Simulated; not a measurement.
## Relaxing BaPtSb-type AcPtSi

The computed numbers are results of PBEsol, scalar-relativistic (no spin polarisation) in a plane-wave PAW code at 600 eV, Γ-centred 8×8×8 mesh, 0.05 eV Gaussian smearing; PAW files: the program's generated set soft_2.

The start was a prototype's sites filled with these elements, not a measured cell.

Starting cell:

```
Ac Pt Si
1.0
     4.38966    0.00000    0.00000
    -2.19483    3.80156    0.00000
     0.00000    0.00000    4.72748
Ac Pt Si
1 1 1
Direct
  0.00000 0.00000 0.00000
  0.66667 0.33333 0.50000
  0.33333 0.66667 0.50000
```

The first steps of the search for zero pressure:

```tsv
run	level	k-mesh	kind	V (Å³/atom)	P (GPa)	gap on the mesh (eV)
1	PBEsol	6×6×4	fixed cell	26.30	-10.0	metal
```

At which volume does PBEsol reach zero pressure?

23.33 Å³/atom, about 11.3 % under the start.

The steps that followed:

```tsv
run	level	k-mesh	kind	V (Å³/atom)	P (GPa)	E − E(final) (meV/atom)	gap on the mesh (eV)
2	PBEsol	6×6×4	shape and atoms relaxed, volume fixed	26.30	-9.9	–	metal
3	PBEsol	6×6×4	shape and atoms relaxed, volume fixed	24.98	-6.3	–	metal
4	PBEsol	6×6×4	shape and atoms relaxed, volume fixed	23.73	-2.0	–	metal
5	PBEsol	6×6×4	shape and atoms relaxed, volume fixed	23.27	0.0	–	metal
6	PBEsol	8×8×8	shape and atoms relaxed, volume fixed	23.27	0.3	0.1	metal
7	PBEsol	8×8×8	shape and atoms relaxed, volume fixed	23.36	-0.2	0.0	metal
8	PBEsol	8×8×8	shape and atoms relaxed, volume fixed	23.33	0.0	0.0	metal
```

The cell is relaxed to zero pressure at this level.

The final structure (symmetry read at 0.01 Å). The structure is hexagonal, space group P-6m2 (No. 187). Conventional cell: a = 4.213 Å, b = 4.213 Å, c = 4.552 Å, α = 90.00°, β = 90.00°, γ = 120.00°. Around Ac (site symmetry -6m2) lie 6 Pt at 3.33 Å and 6 Si at 3.33 Å. Around Pt (site symmetry -6m2) lie 3 Si at 2.43 Å. Around Si (site symmetry -6m2) lie 3 Pt at 2.43 Å. (Shells end 15 % past the nearest neighbour.)

```
atom  site  symmetry       x       y       z
  Ac    1a      -6m2  0.0000  0.0000  0.0000
  Pt    1f      -6m2  0.6667  0.3333  0.5000
  Si    1d      -6m2  0.3333  0.6667  0.5000
```

- At the final geometry the gap, band path included, is zero (metallic).
- The equation of state gives B0 = 106 GPa and B0′ = 4.2.
- Against the elements' standard states, run alike and uncorrected, the formation energy is -1.06 eV/atom.
- The runs in the table took roughly 8 core-minutes.

**Why it comes out so.**

The calculation's cell holds 43 valence electrons, an odd number. Without magnetic order each band takes two, so one stays part-filled and the crystal must be a metal. (Only strong correlation, outside this picture, could make a Mott insulator of it.)

Scalar-relativistic only: spin–orbit splittings of the heavy atoms' levels are missing. Spin polarisation wasn't tried.
